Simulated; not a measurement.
Pd:
```yaml
crystal:
  lattice:
    - [0.00000, 1.95740, 1.95740]
    - [1.95740, 0.00000, 1.95740]
    - [1.95740, 1.95740, 0.00000]
  atoms:
    - { symbol: Pd, position: [0.00000, 0.00000, 0.00000] }
```

Relaxed with r²SCAN. The run started spin-polarised and ended ferromagnetic; real Pd is a paramagnet.

Task: Map the electron localisation function on the plane through (0.000, 0.000, 0.000) spanned by u = [1, 1, 0] and v = [1, -1, 0] in lattice vectors, from plane-wave PAW r²SCAN.

Result: x is the fraction of u, y of v (the angle between them is 90°; rows are the nearest grid lines); atoms in the plane: Pd at (0.00, 0.00), Pd at (0.50, 0.50).
```
y \ x   0.000  0.0833  0.167  0.292  0.375  0.458  0.542  0.625  0.708  0.833  0.917   1.00
------  -----  ------  -----  -----  -----  -----  -----  -----  -----  -----  -----  -----
1.00    0.215   0.307  0.420  0.192  0.194  0.186  0.186  0.194  0.192  0.420  0.307  0.215
0.938   0.214   0.332  0.413  0.190  0.188  0.189  0.189  0.188  0.190  0.413  0.332  0.214
0.875   0.273   0.394  0.384  0.188  0.191  0.248  0.248  0.191  0.188  0.384  0.394  0.273
0.750   0.447   0.420  0.248  0.191  0.349  0.444  0.444  0.349  0.191  0.248  0.420  0.447
0.688   0.388   0.319  0.196  0.214  0.425  0.409  0.409  0.425  0.214  0.196  0.319  0.388
0.625   0.261   0.216  0.185  0.248  0.447  0.307  0.307  0.447  0.248  0.185  0.216  0.261
0.562   0.192   0.185  0.194  0.275  0.436  0.234  0.234  0.436  0.275  0.194  0.185  0.192
0.438   0.192   0.185  0.194  0.275  0.436  0.234  0.234  0.436  0.275  0.194  0.185  0.192
0.375   0.261   0.216  0.185  0.248  0.447  0.307  0.307  0.447  0.248  0.185  0.216  0.261
0.312   0.388   0.319  0.196  0.214  0.425  0.409  0.409  0.425  0.214  0.196  0.319  0.388
0.250   0.447   0.420  0.248  0.191  0.349  0.444  0.444  0.349  0.191  0.248  0.420  0.447
0.125   0.273   0.394  0.384  0.188  0.191  0.248  0.248  0.191  0.188  0.384  0.394  0.273
0.0625  0.214   0.332  0.413  0.190  0.188  0.189  0.189  0.188  0.190  0.413  0.332  0.214
0.000   0.215   0.307  0.420  0.192  0.194  0.186  0.186  0.194  0.192  0.420  0.307  0.215
```

The density is the valence pseudo-density with augmentation charge, so density and ELF within about 1 Å of a nucleus are not all-electron values.

Space group Fm-3m (fcc (Cu type)). Symmetry was held in the r²SCAN relaxation. The final state is ferromagnetic, the only order run, not a proven ground state. The cell computed holds one magnetic atom, so no antiferromagnetic order was within reach. Other orbital occupations within this spin state were not tried.

Potentials: the earlier of the program's two PAW sets. The files were generated under PBE; for other functionals the program regenerates the frozen cores, and for LDA and PBEsol the local potential too.
